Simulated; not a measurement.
# SnSe, first-principles data

SnSe:
Space group Cmcm (No. 63); a = 3.8674 Å, b = 10.6454 Å, c = 5.9464 Å, α = β = γ = 90.00°

```
atom  site  symmetry       x       y       z
----  ----  --------  ------  ------  ------
Sn      4c       m2m  0.0000  0.1575  0.2500
Se      4c       m2m  0.0000  0.1637  0.7500
```
(The calculation used a cell of 4 atoms; values per cell refer to that cell.)

Space group Cmcm (No. 63); conventional cell a = 3.867 Å, b = 10.645 Å, c = 5.946 Å, α = β = γ = 90.00°.

Method: LDA in a plane-wave PAW code. Geometry: relaxed at this level of theory. Other levels are named where they apply.

Cell and energy:

```
Quantity                                                            Result
-----------------------------------------------------  -------------------
Volume per atom                                                   30.60 Å³
Density                                                         5.36 g/cm³
Formation energy from the elements (no fitted shifts)  -27 kJ/mol of atoms
```

Electronic structure:

```
Property                                                                    Result
------------------------------------  --------------------------------------------
Electronic character                                             metallic (no gap)
Density of states at the Fermi level  0.13 states/eV per atom (mean over ±0.08 eV)
```

Phonons:

```
Item                                           Result
-----------------------------  ----------------------
Highest zone-centre frequency                5.37 THz
Zone-centre stability          no imaginary mode at Γ
```

This is a known high-temperature phase of the composition, computed here at zero pressure and temperature. The cell was relaxed with LDA under the symmetry of its start. A crystal of weakly bound layers computed without a dispersion correction: the cell and the soft elastic constants depend strongly on that. As this level gives no gap, phonon frequencies hold no LO–TO term and depend on the k-mesh and smearing (Fermi–Dirac, 0.1 eV here). The references are the lowest solids computed at this level, not always the standard phases. Scalar-relativistic: spin–orbit coupling is off unless named, which matters more the heavier the elements.

Potentials: the later of the program's two PAW sets.
